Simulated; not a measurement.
A run. Input:

Input:
```yaml
crystal:
  lattice:
    - [-1.9170871101, 1.9170871101, 4.2885816096]
    - [1.9170871101, -1.9170871101, 4.2885816096]
    - [1.9170871101, 1.9170871101, -4.2885816096]
  atoms:
    - { symbol: Al, position: [0.5, 0.5, 0.0] }
    - { symbol: Al, position: [0.75, 0.25, 0.5] }
    - { symbol: Al, position: [0.25, 0.75, 0.5] }
    - { symbol: Nb, position: [0.0, 0.0, 0.0] }
kpoints:
  mp_grid: { grid: [15, 15, 15] }
  band_path:
    path:
      - [[0.0, 0.0, 0.0], [0.0, 0.0, 0.5], [0.25, 0.25, 0.25], [0.0, 0.5, 0.0], [0.0, 0.0, 0.0], [0.5, 0.5, -0.5], [0.2999569994, 0.7000430006, -0.2999569994]]  # Γ-X-P-N-Γ-M-S
      - [[-0.2999569994, 0.2999569994, 0.2999569994], [0.0, 0.0, 0.0]]  # S_0-Γ
      - [[0.0, 0.0, 0.5], [-0.0999139988, 0.0999139988, 0.5]]  # X-R
      - [[0.5, 0.5, -0.0999139988], [0.5, 0.5, -0.5]]  # G-M
    npoints: 12
hamiltonian:
  xc: r2scan
  pseudopotentials: { kind: paw }
scf:
  n_extra_bands: 8
  convergence: { dr2_threshold: 0.0000000001 }
  occupations: { method: gaussian, width: 0.1 }
checkpoint: { write: metal.run }
output:
  forces: true
  stress: true
  eigenvalues: true
  cutoff_correction: 700 eV
  dos:
    e_range: [-15.0, 12.0]
    de: 0.05
    nscf_kmesh: { grid: [23, 23, 23] }
    projected: { site_lists: { cell: [Al, Nb] } }
```

Output (shortened):

```
Pseudopotential: Al, paw, valence charge 3
Pseudopotential: Nb, paw, valence charge 13
Functional definition: r2SCAN
Crystal: 4 atoms, lattice volume = 63.046 Å³
Basis set: ecut = 500 eV, 1579 PW (Γ), exchange–correlation on 160×160×160 points (64 copies of the dense FFT grid, shifted against one another)
Bands: 19, of which v1, the nominal top of the filled ones, is band 11 counted from 1 (10 counted from 0)
Symmetry: 16 space group operations
Space group: I4/mmm (ITA 139), of the structure as read, at distance tolerance 4.0e-5 Å
k-points: 288 of 3375
SCF iter   1: F=—  HF=-6186.756415 eV  |F-HF|=—  |Δ(HF+E_count)|=         —  Δρ=5.64e-3  dr2=1.33e-2  dr2_τ=3.07e-2  ethr=1.77e-3  ⟨swp⟩=6.3  Hψ=31227  notcnv=0  defer=23
preconditioner: auto → Kerker (q_TF=auto, 2.289 Å⁻¹)
SCF iter   2: F=—  HF=-6186.789544 eV  |F-HF|=—  |Δ(HF+E_count)|=   3.31e-2  Δρ=3.66e-3  dr2=6.78e-3  dr2_τ=1.67e-4  ethr=6.04e-5  ⟨swp⟩=2.0  Hψ=11428  notcnv=0  defer=658
SCF iter   3: F=—  HF=-6186.788211 eV  |F-HF|=—  |Δ(HF+E_count)|=   1.33e-3  Δρ=5.15e-4  dr2=9.27e-5  dr2_τ=2.33e-5  ethr=3.08e-5  ⟨swp⟩=2.9  Hψ=8430  notcnv=0  defer=658
SCF iter   4: F=—  HF=-6186.788281 eV  |F-HF|=—  |Δ(HF+E_count)|=   7.03e-5  Δρ=1.83e-4  dr2=3.14e-5  dr2_τ=2.96e-6  ethr=4.21e-7  ⟨swp⟩=2.0  Hψ=6787  notcnv=0  defer=658
SCF iter   5: F=—  HF=-6186.788275 eV  |F-HF|=—  |Δ(HF+E_count)|=   6.57e-6  Δρ=6.15e-5  dr2=3.11e-6  dr2_τ=3.73e-7  ethr=1.43e-7  ⟨swp⟩=2.3  Hψ=6805  notcnv=0  defer=658
SCF iter   6: F=—  HF=-6186.788275 eV  |F-HF|=—  |Δ(HF+E_count)|=   2.64e-7  Δρ=1.03e-5  dr2=5.83e-8  dr2_τ=3.53e-9  ethr=1.42e-8  ⟨swp⟩=2.7  Hψ=7887  notcnv=0  defer=658
SCF iter   7: F=—  HF=-6186.788275 eV  |F-HF|=—  |Δ(HF+E_count)|=   2.57e-8  Δρ=1.67e-6  dr2=1.63e-9  dr2_τ=9.42e-11  ethr=2.65e-10  ⟨swp⟩=2.0  Hψ=7815  notcnv=0  defer=658
SCF iter   8: F=-6186.788275 eV  HF=-6186.788275 eV  |F-HF|=2.91e-11  |Δ(HF+E_count)|=   1.28e-9  Δρ=3.33e-7  dr2=6.93e-11  dr2_τ=1.42e-12  ethr=1.00e-12  ⟨swp⟩=7.2  Hψ=29755  notcnv=0
SCF 1 converged in 8 iterations: F = -6186.788275 eV  dr2 = 6.93e-11
NSCF: frozen V_eff on 112 k-points
NSCF: frozen V_eff on 936 k-points
SCF converged after 8 iterations
Free energy (F): -6186.788275 eV
Harris-Foulkes:  -6186.788275 eV  (|F-HF|=2.91e-11)
Internal energy: -6186.785701 eV  (E = F + TS)
E sigma→0 (E₀):  -6186.786988 eV
Entropy (-TS):   -0.002574 eV (-0.644 meV/atom)
Estimated correction to a cutoff of 700 eV: -0.003746 eV
Fermi energy:    11.355662 eV
--- Per-component energies (eV) ---
  E_band       = -108.106596
  E_kinetic    = 466.457718
  E_local      = -1110.192580  (includes V_loc(G=0)·N_el)
  E_nonlocal   = 149.404103
  E_hartree    = 409.602845
  E_xc         = -281.673627
  E_vxc        = -332.500347  (∫ρ·V_xc dr)
  E_paw        = -4510.339884  (= ΣΔE_a)
  E_vpaw       = -119.022311  (= ΣTr[D̂ρ^β])
  E_aug_tail   = 0.000002  (compensation charges beyond the density's cutoff)
  E_vtau       = 18.541185  (kinetic-family band-sum trace: ∫τ·v_τ [+ j·A + Jᵃ·Aᵃ] dr)
  E_ewald      = -1309.671524
  E_core_change = -0.372755  (= ΣΔE_core)
  E_smearing   = -0.002574  (= −TS)
  E_closure    =  0.000000  (closes the sum)
  Σ components = -6186.788275   (vs F -6186.788275, Δ=0.00e0)
  [band-id]    e_kinetic+e_local+e_nonlocal+2·e_hartree+e_vxc+e_vpaw+e_augmentation_tail+e_vtau = -108.106538   (vs E_band -108.106596, Δ=5.80e-5)
--- Forces (eV/Å), atoms counted from 1 ---
  atom   1  Al     0.00000000     0.00000000     0.00000000
  atom   2  Al     0.00000000     0.00000000     0.00000000
  atom   3  Al     0.00000000     0.00000000     0.00000000
  atom   4  Nb     0.00000000     0.00000000     0.00000000
  max |Σ_I F_I| component: 0.0 eV/Å
--- Stress (GPa, compression-positive) ---
       -0.006339       0.000000       0.000000
        0.000000      -0.006339       0.000000
        0.000000       0.000000       0.002449
  P = ⅓ Tr σ = -0.0034 GPa (-0.034 kbar)
--- Band table (eV; the first three rows and the last of 288) ---
  k-point 0: bands = ["-44.9188", "-20.3837", "-20.3837", "-20.2494", "0.3552", "7.4738", "8.3360", "8.6529", "9.1474", "9.1474", "11.4086", "13.0498", "13.0498", "13.6364", "13.6642", "16.1359", "16.1359", "16.4087", "18.4157"]
  k-point 1: bands = ["-44.9185", "-20.3871", "-20.3865", "-20.2489", "0.4591", "7.5667", "8.0757", "8.6192", "8.8786", "9.4363", "10.9417", "13.1699", "13.2274", "13.4401", "14.0239", "16.1940", "16.3610", "16.5155", "18.6781"]
  k-point 2: bands = ["-44.9177", "-20.3963", "-20.3943", "-20.2476", "0.7668", "7.6884", "7.8307", "8.2743", "8.5413", "9.8474", "9.9973", "13.1503", "13.4641", "13.4882", "14.7849", "16.1760", "16.4808", "17.3829", "17.4988"]
  k-point 287: bands = ["-44.9184", "-20.3878", "-20.3843", "-20.2592", "2.2972", "2.9809", "7.9857", "9.7193", "10.0876", "10.8373", "11.2029", "11.2858", "11.6723", "14.7957", "17.0622", "17.1245", "17.4704", "17.6476", "17.8093"]
```

Cost: around 2.3 core-minutes (rough) on shared cores.

The workflow started from a Materials Project entry (that database holds measured and hypothetical structures alike); the Crystallography Open Database copy checked does not list it. The cell is NbAl₃ in the ordered tetragonal TiAl₃-type structure (I4/mmm). The cell was relaxed with r²SCAN under the symmetry of its start; its stability against distortions is not shown here. The run is not spin-polarised. Scalar-relativistic: spin–orbit coupling is off unless named, which matters more the heavier the elements.

Potentials: the later of the program's two PAW sets.

The program is a plane-wave DFT code.
